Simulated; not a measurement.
A distorted cell of HfS2 (CdI2 type):

```
HfS2
1.0
    3.63033     0.00000     0.00000
   -1.81516     3.14395     0.00000
    0.00000     0.00000     5.87901
Hf S
1 2
Direct
  0.12535   0.09176   0.00000
  0.33333   0.66667   0.24460
  0.66667   0.33333   0.75540
```

These are r2SCAN+rVV10 (plane waves to 500 eV, PAW, scalar-relativistic) values and carry that method's errors. k mesh 8×8×5 (Γ-centred), Fermi-Dirac smearing 0.05 eV. E stands for the smeared free energy. Compression counts positive. HfS2 is run without spin polarisation. HfS2 was relaxed with its symmetry unable to fall. Spin-orbit coupling is left out, though Hf is heavy.

Q: Predict the force on every atom, in eV/Å.

A: 
```tsv
atom	Fx	Fy	Fz
Hf1	-2.455	-2.438	0.741
S2	0.232	1.203	0.790
S3	2.222	1.235	-1.531
```

Q: Give the stress tensor in GPa and the pressure.

A: 
```
    5.4      2.2     -6.9
    2.2      4.7     -0.1
   -6.9     -0.1      8.1
```
The pressure, a third of the trace, is 6.1 GPa.

Q: In it atom 1 sits (0.288, 0.288, 0.000) Å away from its relaxed site. What is its energy relative to the relaxed cell?

A: 551 meV/cell.

(A displaced cell: forces are minus the slopes of the energy, force constants its curvatures, and phonons follow from these.)
